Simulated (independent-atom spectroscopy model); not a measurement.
Calculated thin-foil intensities (RBEB ionisation, xraylib yields and rates) for an ideal detector. Only a fixed set of main lines is modelled (Kα, Kβ; from Sc Lℓ, Lη, Lα, Lβ1-4,6,15, Lγ1-3; from Gd Mα and Mβ, which are rough), and Siegbahn partners within 80 eV are merged at their weighted mean. Lines under 0.5 % are left out. Conditions: 200 keV beam, spectrum up to 20 keV.

Q: Every element of the compound shows at least one peak. Which elements are present, and in what ratio?

```
energy (keV)  relative intensity
       1.037                 3.0
       1.068                 1.1
       1.188                60.2
       1.219                25.5
       1.291                 3.3
       1.522               100.0
       1.570                25.9
       2.905                 1.1
       3.286                30.5
       3.487                11.9
       3.559                 3.1
       3.714                 3.4
       3.922                 1.3
       4.160                0.59
       6.545                 2.7
       7.411                59.9
       7.580                0.67
       8.313                 4.9
       8.402                25.1
       8.456                0.63
       8.537                 6.5
       8.757                10.2
       9.780                 4.5
       9.876                50.6
      10.121                 2.8
      10.980                 7.2
```

In this model the signal per atom, relative to the largest, is 0.602 for the peak at 1.188, 1.00 for the peak at 1.522, 0.610 for the peak at 3.286.

A: Yb₂InGe₂. Assignments: 1.037 Ge Lℓ, 1.068 Ge Lη, 1.188 Ge Lα1,2, 1.219 Ge Lβ1, 1.291 Ge Lβ3,4, 1.522 Yb Mα1,2, 1.570 Yb Mβ, 2.905 In Lℓ, 3.286 In Lα1,2, 3.487 In Lβ1, 3.559 In Lβ3,4, 3.714 In Lβ2,15, 3.922 In Lγ1, 4.160 In Lγ2,3, 6.545 Yb Lℓ, 7.411 Yb Lα1,2, 7.580 Yb Lη, 8.313 Yb Lβ4, 8.402 Yb Lβ1, 8.456 Yb Lβ6, 8.537 Yb Lβ3, 8.757 Yb Lβ2,15, 9.780 Yb Lγ1, 9.876 Ge Kα1,2, 10.121 Yb Lγ2,3, 10.980 Ge Kβ1,3. Intensity over signal per atom gives Ge 60.2/0.602 ≈ 100, Yb 100.0/1.00 ≈ 100, In 30.5/0.610 ≈ 50, in the ratio 2 : 2 : 1.
